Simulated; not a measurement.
SiF₄:
```
CELL_PARAMETERS angstrom
     -2.90026     2.90026     2.90026
      2.90026    -2.90026     2.90026
      2.90026     2.90026    -2.90026
ATOMIC_POSITIONS crystal
  Si 0.00000 0.00000 0.00000
  F  0.00000 0.68604 0.00000
  F  0.31396 0.31396 0.31396
  F  0.68604 0.00000 0.00000
  F  0.00000 0.00000 0.68604
```

Relaxed with PBE. Special points in fractions of this cell's reciprocal vectors: Γ (0.000, 0.000, 0.000); H (0.500, -0.500, 0.500); N (0.000, 0.000, 0.500); P (0.250, 0.250, 0.250).

Question: List the band energies nearest the valence-band maximum at these points for PBE in a plane-wave PAW code.

Answer: In eV from the valence-band maximum; about four levels below and three above (degenerate sets whole), none deeper than 8.9 eV; points with the same levels are listed once.

| k | below | above |
|---|---|---|
| Γ | -0.87 -0.87 -0.87 -0.32 -0.32 -0.32 | 7.82 13.49 13.49 13.49 |
| H | -1.28 -1.28 -1.28 0.00 0.00 0.00 | 11.41 11.80 11.80 11.80 |
| N | -0.89 -0.23 -0.14 -0.07 | 9.87 11.03 12.73 |
| P | -1.09 -1.09 -1.09 -0.14 -0.14 -0.14 | 10.34 11.88 11.88 11.88 |

Space group I-43m. The workflow started from a Materials Project entry (that database holds measured and hypothetical structures alike); the Crystallography Open Database files this formula in space group No. 217, but the cells were not matched. Symmetry was held in the PBE relaxation; whether a distortion lowers the energy is not shown. The substance is a gas or liquid at ambient conditions. A crystal of weakly bound molecules computed without a dispersion correction: the cell and the soft elastic constants depend strongly on that.

Potentials: the later of the program's two PAW sets.
